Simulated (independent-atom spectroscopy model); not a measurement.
**X-ray fluorescence of Na₃Pr₅Cl₁₈**

Material: Na₃Pr₅Cl₁₈, density 3.674 g/cm³ (from a DFT-relaxed cell). Calculated with the Sherman equation for a thick sample under monochromatic light: primary fluorescence only, ideal detector. Only a fixed set of main lines is modelled (Kα, Kβ; from Sc Lℓ, Lη, Lα, Lβ1-4,6,15, Lγ1-3; from Gd Mα and Mβ, which are rough), and Siegbahn partners within 80 eV are merged at their weighted mean. Lines under 1 keV or 0.3 % are left out.

Conditions: 12 keV photons, incidence 60°, take-off 40° from the surface.

```
energy (keV)  assignment  relative intensity  depth (μm)
       2.622    Cl Kα1,2                17.7         1.9
       2.816    Cl Kβ1,3                 1.7         2.2
       4.453       Pr Lℓ                 3.0         3.5
       4.929       Pr Lη                 1.5         4.3
       5.031    Pr Lα1,2               100.0         4.5
       5.489      Pr Lβ1                68.7         5.5
       5.497      Pr Lβ4                10.6         5.5
       5.593      Pr Lβ3                16.7         5.7
       5.660      Pr Lβ6                 1.2         5.8
       5.851   Pr Lβ2,15                22.6         6.3
       6.327      Pr Lγ1                 9.6         4.6
       6.610    Pr Lγ2,3                 4.8         4.1
```

The depth is the 1/e sampling depth of each line in this geometry.

No peak is listed for Na: its lines are not excited, lie outside the range or fall under the cut.
